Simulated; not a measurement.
Input and command of a plane-wave DFT calculation:

```yaml
crystal:
  lattice:
    - [2.1319994973, 1.2309104837, 9.52333]
    - [-2.1319994973, 1.2309104837, 9.52333]
    - [0.0, -2.4618209674, 9.52333]
  atoms:
    - { symbol: Ba, position: [0.255, 0.255, 0.255] }
    - { symbol: Ba, position: [0.745, 0.745, 0.745] }
    - { symbol: Cu, position: [0.5, 0.5, 0.5] }
    - { symbol: Cl, position: [0.0, 0.0, 0.0] }
    - { symbol: O, position: [0.437, 0.437, 0.437] }
    - { symbol: O, position: [0.563, 0.563, 0.563] }
basis:
  ecutwfc: 500
kpoints:
  mp_grid: { grid: [6, 6, 6] }
hamiltonian:
  xc: r2scan
scf:
  occupations: { method: gaussian, width: 0.02 }
output:
  forces: true
  stress: true
  eigenvalues: true
  write_density: true
  write_potential: true
  elf: true
  volumetric_format: npy
relax:
  adjacent_minimum: "off"
  f_tol: 0.005
  max_steps: 80
  cell: { stress_tol: 0.05 }
```

```bash
dft run input.yaml --threads 1 --pin off --max-ram 2560MiB --backend cpu --events-out ev --progress --plain --runs-dir out
```

Processor: Arm Neoverse V1, 1 thread, on a host shared with other jobs.

Question: How long does it run, and how much memory does it take?

Answer: About 2.8 min on 1 thread of Arm Neoverse V1, on a shared host, peak memory 0.83 GiB. It solves 35 bands at 32 k points (the mesh reduced by symmetry) with about 3809 plane waves (on the last cell), in 44 SCF iterations over 6 ionic steps.
